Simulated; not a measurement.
C:
```xyz
12
Lattice="6.8493 0.0000 0.0000 -3.4247 5.9317 0.0000 0.0000 0.0000 26.0000" Properties=species:S:1:pos:R:3 pbc="T T F"
C      1.4164     0.0000    13.0000
C      0.7082     1.2266    13.0000
C     -0.7082     1.2266    13.0000
C      5.4329     0.0000    13.0000
C      2.7165     4.7050    13.0000
C     -2.7165     4.7050    13.0000
C      2.8185     0.0000    13.0000
C      1.4093     2.4409    13.0000
C     -1.4093     2.4409    13.0000
C      4.0308     0.0000    13.0000
C      2.0154     3.4908    13.0000
C     -2.0154     3.4908    13.0000
```
The layer is periodic in x and y and isolated along z.

Relaxed with r²SCAN+D4.

**Question.** Tabulate the total density of states from DFT-r²SCAN+D4 with PAW potentials.

**Answer.** States/eV per cell of 12 atoms, means over 0.25 eV bins, energy of the bin centre from the valence-band maximum.

```csv
E (eV),total
-7.85,1.88
-7.60,4.24
-7.35,0.00
-7.10,0.00
-6.85,0.15
-6.60,7.44
-6.35,10.38
-6.10,3.99
-5.85,2.04
-5.60,0.00
-5.35,0.00
-5.10,3.58
-4.85,2.96
-4.60,4.03
-4.35,3.27
-4.10,1.47
-3.85,0.64
-3.60,0.09
-3.35,0.71
-3.10,3.87
-2.85,10.38
-2.60,6.26
-2.35,6.12
-2.10,4.94
-1.85,6.52
-1.60,1.26
-1.35,0.75
-1.10,0.79
-0.85,1.27
-0.60,2.52
-0.35,1.84
-0.10,0.75
0.15,0.00
0.40,0.00
0.65,0.60
0.90,1.47
1.15,2.42
1.40,1.31
1.65,0.79
1.90,0.51
2.15,0.61
2.40,0.97
2.65,1.94
2.90,1.41
3.15,1.02
3.40,0.86
3.65,0.74
3.90,0.69
4.15,3.77
4.40,3.90
4.65,5.51
4.90,10.53
5.15,4.72
```

Space group P6/mmm (γ-graphyne-type). The layer was typed in or built on a layer type; whether it exists free-standing was not checked. It is flat by the symmetry kept. The r²SCAN+D4 relaxation kept the symmetry of its start; whether a distortion lowers the energy is not shown.

Potentials: the later of the program's two PAW sets.
